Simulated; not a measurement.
**Al4CoNi3 and its competing phases**

Method: DFT PBE, scalar-relativistic, plane waves, PAW. Settings: cutoff 420 eV, Γ-centred meshes spaced at most about 0.3 Å⁻¹, and about 0.25 Å⁻¹ or finer for metals (2π included), Gaussian smearing. Spin is collinear in cells that carry moments; the others ran without spin or lost their moments.

Formation energies are uncorrected and refer to the elements' standard structures at the same level.

These are static total energies at zero pressure. The k mesh leaves some 4 meV/atom of noise in the energy of each metallic cell. Another magnetic order may lie lower.

The competitors are the elements and 19 reference phases of this chemical system (from databases or known types, among them Al2CoNi, Al2Ni3, Al3Co, Al3Ni, Al3Ni2, Al3Ni5, Al4Ni3, Al5Co2), relaxed at the same level; some compounds that the Crystallography Open Database lists (Al13Co4) aren't among them, so the margin is a lower bound.

The candidate was reached from: Ni/Co ordered on a cell of AlNi.

```cif
data_structure
_symmetry_space_group_name_H-M 'Im-3m'
_symmetry_Int_Tables_number 229
_cell_length_a 5.7735
_cell_length_b 5.7735
_cell_length_c 5.7735
_cell_angle_alpha 90.000
_cell_angle_beta 90.000
_cell_angle_gamma 90.000
_cell_volume 192.45
loop_
_atom_site_label
_atom_site_type_symbol
_atom_site_symmetry_multiplicity
_atom_site_Wyckoff_symbol
_atom_site_fract_x
_atom_site_fract_y
_atom_site_fract_z
_atom_site_occupancy
Al1 Al 8 c 0.25000 0.75000 0.25000 1
Ni1 Ni 6 b 0.00000 0.50000 0.00000 1
Co1 Co 2 a 0.00000 0.00000 0.00000 1
```

Task: Where does it stand against these competitors?

Result: Not stable. Its formation energy is -0.625 eV/atom. The lowest competing mixture at this composition is this:

| phase | space group | source | share of atoms | ΔE_f (eV/atom) |
| --- | --- | --- | --- | --- |
| AlCo | Pm-3m (No. 221) | Materials Project | 0.2500 | -0.592 |
| AlNi | P4/mmm (No. 123) | Materials Project | 0.7500 | -0.653 |

The mixture lies at -0.638 eV/atom, and the candidate lies at least 13 meV/atom above it. The candidate matches no cell in the subsets of the Crystallography Open Database and the Materials Project at hand. Checks: no imaginary mode on a 2×2×2 q mesh. It carries parallel moments up to 0.7 μB.
